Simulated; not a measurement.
According to r²SCAN (plane waves, PAW), NbSnSe in the tetragonal phase (P4/nmm; Nb on 2c, Sn on 2a, Se on 2c) relaxes to a = 3.943 Å, c = 7.944 Å. Against the elements it lies at -0.23 eV/atom, with no fitted shifts.

Electronic character: metallic (no gap). The magnetic state found is non-magnetic (starting moments vanished).

Bader charges are Nb +1.19, Sn -0.21, Se -0.97 e.

The start of the workflow was typed in or built on a structure type; neither database checked (COD, Materials Project) lists it. Whether it is the stable phase at ambient conditions was not checked. The r²SCAN relaxation kept the symmetry of its start; whether a distortion lowers the energy is not shown. The workflow began spin-polarised and lost its moments. The volume moved by -17 % from the start of the relaxation. The references are the lowest solids computed at this level, not always the standard phases. Spin–orbit coupling is left out wherever it is not named.

Potentials: the earlier of the program's two PAW sets. The files were generated under PBE; for other functionals the program regenerates the frozen cores, and for LDA and PBEsol the local potential too.
